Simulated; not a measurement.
Co$_{3}$S$_{4}$ in space group Fd-3m (No. 227; Co on 16d, Co on 8a, S on 32e), r²SCAN in a plane-wave PAW code, all energies at zero smearing, with the estimated change up to a 700 eV cutoff added, with one set of potentials and settings (totals compare only within such a set). Cell of 14 atoms (6 Co, 8 S): -38043.458 eV.

```tsv
element	reference phase	E (eV/atom)
Co	Fm-3m, 1 atoms in the cell, spin-polarised	-5131.5584
S	P2/c, 32 atoms in the cell	-905.8156
```

Formation energy per atom, worked out: (-38043.458 − 6×(-5131.5584) − 8×(-905.8156))/14 = -0.542 eV/atom (-52 kJ per mol of atoms), at 0 K, without zero-point energy or fitted corrections.

The first step of the workflow began from a Materials Project structure, measured or hypothetical; the Crystallography Open Database files this formula in space group No. 227, but the cells were not matched. Whether it is the stable phase at ambient conditions was not checked. The r²SCAN relaxation kept the symmetry of its start, as lowered by the spin order; whether a distortion lowers the energy is not shown. Magnetic state: antiferromagnetic, chosen from 2 collinear starts compared on coarse meshes (ties went to the first, and starts can fall back to one state), not a proven ground state. Other orbital occupations within this spin state were not tried. No Hubbard U is applied. The references are the lowest solids computed at this level, not always the standard phases.

Potentials: the later of the program's two PAW sets.
